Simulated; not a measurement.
## Stress against strain in BiPt

```yaml
crystal:
  lattice:
    - [4.31500, 0.00000, 0.00000]
    - [-2.15750, 3.73690, 0.00000]
    - [0.00000, 0.00000, 5.49000]
  atoms:
    - { symbol: Bi, position: [0.33333, 0.66667, 0.25000] }
    - { symbol: Bi, position: [0.66667, 0.33333, 0.75000] }
    - { symbol: Pt, position: [0.00000, 0.00000, 0.00000] }
    - { symbol: Pt, position: [0.00000, 0.00000, 0.50000] }
```

Atoms are numbered in the order listed.

The cell is COD entry 9008911, as deposited and not checked against the literature; nothing was relaxed.

Spin–orbit coupling is left out, though it moves levels of the heavy atoms by tenths of an eV or more.

Level of theory: DFT, LDA, all-electron LAPW, scalar-relativistic.

Settings: a Γ-centred 9×9×6 k mesh, Fermi–Dirac smearing of 0.05 eV, basis error target 0.5 meV/atom, no spin polarisation.

The strain is applied along the Cartesian axes of the cell as listed (the other components stay zero). Fractional coordinates are held (clamped ions).

σ is the change of stress from the unstrained cell, whose pressure is -0.19 GPa (positive in compression); in σ tension is positive, so slopes are stress–strain coefficients at that pressure. In a metal the k mesh adds noise.

Only quantities that a quadratic follows smoothly over the whole series are listed; rougher ones are left out.

```
    εzz  σzz (GPa)  σxx (GPa)
-0.0200      -4.99      -2.07
-0.0100      -2.34      -1.02
 0.0000       0.00       0.00
 0.0200       3.88       1.95
```

Problem. Fit the series and read off the stiffness at zero strain.

Solution. Least-squares fits y = p0 + p1 x + p2 x² to the rows give σzz (GPa): p1 = 222, p2 = -1400; σxx (GPa): p1 = 100, p2 = -150. So C33 = 222 GPa and C13 = 100 GPa, for these axes.

Problem. One run, at εzz = 0.0100, is withheld. Predict its row.

Solution. The fits give 2.08, 0.99; the run gave 2.06, 0.99.

Timing: 5 timed runs behind this (inputs of 4 atoms) took 2.6 to 4.7 min of wall time each (median 2.8 min), on one thread of Arm Neoverse V2. Launch command: `dft run input.yaml --threads 1 --pin off --max-ram 4096MiB --backend cpu --events-out ev --progress --plain --runs-dir out`. The hosts were shared, and the program was a development build.
